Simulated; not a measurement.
Bulk modulus by a P(V) fit from PBE minus that from HSE06 (% of the latter), each on its own relaxed cell (plane waves, PAW; no spin–orbit coupling, no Hubbard U), by class (classes overlap):

| class | phases | mean | median | mean absolute | 10th percentile | 90th percentile | share above zero (%) |
|---|---|---|---|---|---|---|---|
| transition-metal oxides | 14 | -10 | -10 | 10 | -13 | -5 | 0 |
| halides | 34 | -5 | -6 | 6 | -9 | 0 | 15 |
| sulfides, selenides and tellurides | 36 | -8 | -8 | 8 | -11 | -5 | 0 |
| nitrides | 13 | -10 | -9 | 10 | -14 | -8 | 0 |
| phosphides, arsenides and antimonides | 14 | -13 | -14 | 13 | -17 | -8 | 0 |
| crystals with elements from indium on | 47 | -9 | -8 | 9 | -16 | -5 | 6 |
| all crystals | 138 | -9 | -8 | 9 | -14 | -5 | 4 |

Some cases that may be named, with their rank among the 138 from the lowest: PbO2, rutile -26 % (rank 1); GaSb, zinc blende -17 % (rank 2); KF, rock salt -8 % (rank 69); BaO, rock salt -8 % (rank 70); CuCl, zinc blende 6 % (rank 137); CuI, zinc blende 6 % (rank 138).

The phases are those computed here (of each formula those with measured values and the lowest at some level), not a balanced benchmark, and neither functional is the truth. Pairs that end in unlike spin orders or unlike minima (c/a over 6 % apart, 30 % for weakly bound crystals), magnets with 4f shells, solids of gases and phases set aside for tests are left out.

1 of the phases carry moments, in the orders computed and without U.

All cells were relaxed under the symmetry of their starts (and spin orders); stability against distortions was not tested throughout. Named crystals with no word on spin ran without spin polarisation. Spin–orbit coupling is left out wherever it is not named.

Potentials: the later of the program's two PAW sets.

The program is a plane-wave DFT code.
